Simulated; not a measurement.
The relaxed structure here is a generated cell of PtSe2: the first start was made by placing the elements on the sites of a structure type, and the end was not matched to a known phase here, so it may be hypothetical. Known forms of PtSe2 include space group No. 164.

One stationary structure of PtSe₂. Calculation: r2SCAN (plane waves to 500 eV, PAW, scalar-relativistic).

```cif
data_Pt2Se4
_chemical_formula_sum 'Pt2 Se4'
_space_group_name_H-M_alt 'P 1'
_space_group_IT_number 1
_cell_length_a 5.73695
_cell_length_b 5.73695
_cell_length_c 3.98408
_cell_angle_alpha 90.000
_cell_angle_beta 90.000
_cell_angle_gamma 90.000
loop_
_space_group_symop_operation_xyz
  'x, y, z'
loop_
_atom_site_label
_atom_site_type_symbol
_atom_site_fract_x
_atom_site_fract_y
_atom_site_fract_z
_atom_site_occupancy
Pt1 Pt 0.00000 0.00000 0.00000 1
Pt2 Pt 0.50000 0.50000 0.50000 1
Se1 Se 0.30932 0.30932 0.00000 1
Se2 Se 0.80932 0.19068 0.50000 1
Se3 Se 0.19068 0.80932 0.50000 1
Se4 Se 0.69068 0.69068 0.00000 1
```

Problem. Determine the symmetry and give the standard cell with its independent sites.

Solution. Space group P4₂/mnm (No. 136); a = b = 5.737 Å, c = 3.984 Å, α = β = γ = 90.00°

```tsv
atom	site	symmetry	x	y	z
Pt	2a	m.mm	0.0000	0.0000	0.0000
Se	4f	m.2m	0.3093	0.3093	0.0000
```

This is the rutile type.

Problem. Give the shortest distances between elements (the closest pairs, up to four, under 3.6 Å).

Solution. Pt–Se 2.51 Å; Se–Se 3.09 Å.

```json
{
  "volume_per_atom": "21.85 Å³",
  "density": "8.94 g/cm³",
  "band_gap": "no gap (metallic)",
  "Density of states at the Fermi level": "about 1.1 states/eV/atom (0.05 eV Fermi–Dirac broadening, 8×8×12 k-mesh)"
}
```

No spin polarisation in the result. A magnetic state may lie lower.

The run could not lose the symmetry of its start: the end is stationary, and may be a saddle point rather than a minimum.
